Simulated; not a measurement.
**How much do the gradients of SnO depend on the method?**

Cell: a Materials Project structure (computed, not necessarily an observed phase).

```
Sn O
1.0
     3.81370    0.00000    0.00000
     0.00000    3.81370    0.00000
     0.00000    0.00000    4.88691
Sn O
2 2
Direct
  0.00000 0.50000 0.23537
  0.50000 0.00000 0.76463
  0.50000 0.50000 0.00000
  0.00000 0.00000 0.00000
```

Atoms are numbered from 1 in the order listed; like atoms form one site, named after its first atom.

First run. The numbers come from a DFT calculation (PBE, plane waves and PAW, scalar-relativistic, 420 eV cutoff, Γ-centred 9×9×7 k-points, Fermi–Dirac smearing 0.01 eV).

```csv
site,atom,V_zz (10²¹ V/m²),η
Sn,1,-17.46,0.00
O,3,0.074,0.00
```

Second run. The same atoms and settings, except that the functional is r2SCAN and the cutoff is 500 eV.

Task: What does the second run give?

Result: 

| site | atom | V_zz | η | change of V_zz |
| --- | --- | --- | --- | --- |
| Sn | 1 | -18.85 | 0.00 | -1.39 |
| O | 3 | 0.12 | 0.00 | +0.05 |

The largest change of V_zz is on Sn, from -17.46 to -18.85. In per cent, |V_zz| changes by +8 on Sn (all sites that start above 0.5). Isomer shifts (Sn against SnO₂, from the density at the nucleus and a line fitted to measured compounds for each functional; the lines scatter by about 0.1 mm/s, so smaller changes between functionals mean little): Sn 2.71 → 2.72 mm/s.

Without spin–orbit coupling (the program notes it for Sn) the gradients can shift by some per cent, and by up to a factor of two, as the program warns.
For the first run: The largest force is 0.4 eV/Å, so the atoms aren't at the calculated equilibrium and relaxing them would move these values. With a gap of 0.3 eV on this mesh, small gradients can still move by 0.1 × 10²¹ V/m² or more as the k-mesh gets denser.
For the second run: With these PAW files V_zz is typically within 2 to 3 % of all-electron values, but misses above 10 % occur on Sn. With a gap of 0.4 eV on this mesh, small gradients can still move by 0.1 × 10²¹ V/m² or more as the k-mesh gets denser.

Of two timed runs behind this (inputs of 4 atoms), the shorter needed 16 s of wall time and the longer 36 s, on one thread of Arm Neoverse N1. Launch command: `dft run input.yaml --threads 1 --pin off --max-ram 3072MiB --backend cpu --events-out ev --progress --plain --runs-dir out`. The hosts were shared with other jobs. The program was a development build.
